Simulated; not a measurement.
Consider the following.

LaGaHO2:
Space group P4/mmm (No. 123); a = b = 4.0823 Å, c = 3.5103 Å, α = β = γ = 90.00°

```
atom  site  symmetry       x       y       z
----  ----  --------  ------  ------  ------
La      1d     4/mmm  0.5000  0.5000  0.5000
Ga      1a     4/mmm  0.0000  0.0000  0.0000
O       2f      mmm.  0.0000  0.5000  0.0000
H       1b     4/mmm  0.0000  0.0000  0.5000
```

This is the PBEsol-relaxed structure.

Q: All from DFT-PBEsol with PAW potentials, unless another level is named. Give the highest zone-centre frequency.

A: 1515 cm⁻¹.

Q: Next, the bulk modulus (Birch–Murnaghan fit)?

A: 132 GPa.

The start of the workflow was typed in or built on a structure type; neither database checked (COD, Materials Project) lists it. Its standing as an ambient phase is unchecked. Symmetry was held in the PBEsol relaxation; whether a distortion lowers the energy is not shown. With an odd number of electrons in the cell and no spin polarisation, the count alone makes it a metal. As this level gives no gap, phonon frequencies hold no LO–TO term and depend on the k-mesh and smearing (Fermi–Dirac, 0.1 eV here). Spin–orbit coupling is left out wherever it is not named.

Potentials: the earlier of the program's two PAW sets. The files were generated under PBE; for other functionals the program regenerates the frozen cores, and for LDA and PBEsol the local potential too.
